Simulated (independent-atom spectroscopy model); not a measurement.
Electron backscattering and penetration of Eu₂In

Material: Eu₂In, density 6.506 g/cm³ (from a cell in the Crystallography Open Database). Monte Carlo simulation with 6000 electron tracks, free-atom Dirac elastic cross sections and the Joy-Luo stopping power; no straggling, secondaries or channelling.

Beam tilt 0° from the normal.

```
beam (keV)  backscatter coefficient  mean exit energy / beam energy  depth holding 99 % of tracks (nm)  median deposition depth (nm)  radius holding 90 % of exits (nm)
        10                     0.42                            0.76                                500                           150                                250
        20                     0.43                            0.75                               1500                           430                                780
        30                     0.44                            0.75                               2900                           830                               1500
```

Run: 2.0 s of CPU time on 1 thread of Intel(R) Xeon(R) Processor @ 2.60GHz (shared host), peak memory 0.87 GiB.
